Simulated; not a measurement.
# Eu8Zn8In7: frames of a relaxation, V_In, charge +0, atoms relaxed at the host's cell

Computed with a plane-wave PAW code (scalar-relativistic, PAW set soft_2): PBE, collinear spin, 420 eV cutoff, k-mesh 3×3×3.

Positions in Å and forces in eV/Å; free energies count from the last frame.

```
23
Lattice="5.192 4.787 -5.677 -5.192 4.787 5.677 5.980 -4.787 5.733" Properties=species:S:1:pos:R:3:forces:R:3 pbc="T T T" step=1 dE=0.105eV
Eu    1.471    4.787    4.020   -0.091    0.000   -0.133
Eu    1.471    0.000    4.020   -0.177    0.000   -0.072
Eu    7.057    2.394    4.048   -0.006   -0.170    0.183
Eu    7.057   -2.394    4.048   -0.006    0.170    0.183
Eu    4.509    4.787    1.713   -0.096    0.000   -0.047
Eu    4.509    0.000    1.713    0.116    0.000   -0.005
Eu   -1.077    2.394    1.686    0.047    0.085   -0.019
Eu   -1.077    7.181    1.686    0.047   -0.085   -0.019
In    1.328    0.000    0.654   -0.077    0.000   -0.003
In    6.914    2.394    0.682    0.052    0.061   -0.018
In    1.722    2.394    6.359    0.052   -0.061   -0.018
In    4.652    4.787    5.079   -0.032    0.000   -0.035
In    4.652    0.000    5.079    0.094    0.000    0.111
In   -0.934    2.394    5.051   -0.121   -0.022    0.027
In    4.258    2.394   -0.626   -0.121    0.022    0.027
Zn    2.695    0.000    7.437    0.020    0.000    0.018
Zn    7.887    0.000    1.760   -0.027    0.000    0.043
Zn    2.301    2.394    1.732    0.071   -0.035   -0.083
Zn    2.301    7.181    1.732    0.071    0.035   -0.083
Zn   -1.907    4.787    3.974   -0.003    0.000    0.004
Zn    3.285    4.787   -1.704    0.178    0.000   -0.136
Zn    3.679    2.394    4.002    0.005    0.035    0.038
Zn    3.679   -2.394    4.002    0.005   -0.035    0.038
```

```
23
Lattice="5.192 4.787 -5.677 -5.192 4.787 5.677 5.980 -4.787 5.733" Properties=species:S:1:pos:R:3:forces:R:3 pbc="T T T" step=2 dE=0.018eV
Eu    1.432    4.787    3.958    0.000    0.000    0.007
Eu    1.431    0.000    3.993    0.013    0.000   -0.010
Eu    7.061    2.306    4.116   -0.016   -0.042    0.038
Eu    7.061   -2.306    4.116   -0.016    0.042    0.038
Eu    4.466    4.787    1.687    0.007    0.000    0.023
Eu    4.556    0.000    1.720    0.022    0.000    0.012
Eu   -1.057    2.436    1.683   -0.014   -0.054    0.023
Eu   -1.057    7.139    1.683   -0.014    0.054    0.023
In    1.297    0.000    0.651   -0.019    0.000   -0.018
In    6.925    2.410    0.679    0.012    0.006    0.003
In    1.733    2.377    6.356    0.012   -0.006    0.003
In    4.638    4.787    5.059   -0.027    0.000   -0.006
In    4.650    0.000    5.125   -0.061    0.000   -0.061
In   -0.958    2.392    5.056    0.009    0.008    0.049
In    4.234    2.395   -0.621    0.009   -0.008    0.049
Zn    2.672    0.000    7.474    0.010    0.000    0.026
Zn    7.901    0.000    1.739   -0.004    0.000    0.042
Zn    2.330    2.368    1.716    0.024   -0.021   -0.063
Zn    2.330    7.207    1.716    0.024    0.021   -0.063
Zn   -1.938    4.787    4.001   -0.023    0.000   -0.030
Zn    3.373    4.787   -1.781    0.061    0.000   -0.117
Zn    3.676    2.388    4.009   -0.004    0.016    0.016
Zn    3.676   -2.388    4.009   -0.004   -0.016    0.016
```

```
23
Lattice="5.192 4.787 -5.677 -5.192 4.787 5.677 5.980 -4.787 5.733" Properties=species:S:1:pos:R:3:forces:R:3 pbc="T T T" step=4 dE=0.000eV
Eu    1.418    4.787    3.952    0.004    0.000    0.004
Eu    1.440    0.000    3.974   -0.010    0.000    0.001
Eu    7.061    2.254    4.156   -0.002    0.004   -0.003
Eu    7.061   -2.254    4.156   -0.002   -0.004   -0.003
Eu    4.472    4.787    1.700    0.006    0.000    0.003
Eu    4.571    0.000    1.725   -0.009    0.000    0.000
Eu   -1.060    2.421    1.696    0.003    0.001   -0.005
Eu   -1.060    7.154    1.696    0.003   -0.001   -0.005
In    1.281    0.000    0.633   -0.004    0.000   -0.001
In    6.932    2.419    0.691   -0.002    0.000    0.002
In    1.740    2.369    6.368   -0.002    0.000    0.002
In    4.618    4.787    5.057   -0.005    0.000    0.004
In    4.598    0.000    5.127   -0.003    0.000    0.004
In   -0.949    2.387    5.067    0.006   -0.003    0.000
In    4.243    2.400   -0.611    0.006    0.003    0.000
Zn    2.667    0.000    7.510    0.003    0.000    0.008
Zn    7.892    0.000    1.745    0.005    0.000    0.001
Zn    2.347    2.363    1.674   -0.003    0.002   -0.004
Zn    2.347    7.212    1.674   -0.003   -0.002   -0.004
Zn   -1.948    4.787    4.011   -0.006    0.000   -0.005
Zn    3.437    4.787   -1.851    0.003    0.000   -0.002
Zn    3.660    2.397    3.998    0.006    0.000    0.000
Zn    3.660   -2.397    3.998    0.006    0.000    0.000
```

Caveats: 4f shell without a U, which puts 4f levels too near the Fermi level; open f or d shells may hold a state above the lowest.

Wall time of the runs: PBE single point (24 atoms), 76 s; PBE cell relaxation (6 atoms), 80 s; PBE relaxation (23 atoms), 8.7 min. They ran on 8 threads of Arm Neoverse V2. Launch command: `dft run input.yaml --threads 8 --pin off --max-ram 14336MiB --backend cpu --events-out ev --progress --plain --runs-dir out`. Each time covers all that its run computed. The machines were shared, and the program was a development build.
